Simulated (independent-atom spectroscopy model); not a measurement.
**PrCr₂Si₂C: microprobe k-ratios**

Material: PrCr₂Si₂C, density 5.963 g/cm³ (from a DFT-relaxed cell). Simulated microprobe data: single-scattering Monte Carlo (8000 tracks, Dirac elastic cross sections, Joy-Luo stopping), k-ratios against notional pure-element standards, absorption on the way out, no fluorescence or Coster-Kronig feeding. H to Be give no line. Absorption of lines under 1 keV comes from tables that are poor there, so their k-ratios are uncertain by tens of per cent; lines near an edge of the matrix are ill-defined too.

Beam 20 keV at normal incidence, take-off angle 52.5°.

```tsv
line	mass share (%)	k-ratio	k / mass fraction	escaping fraction	mean depth (nm)
Pr Lα	45.0	0.402	0.89	0.94	410
Cr Kα	33.2	0.332	1.00	0.95	410
Si Kα	17.9	0.112	0.62	0.48	480
C Kα	3.8	0.0132	0.34	0.09	530
```

Run: 1.2 s of CPU time on 1 thread of Intel(R) Xeon(R) Processor @ 2.60GHz (shared host), peak memory 0.87 GiB. The time includes the standards where they had not yet been cached.
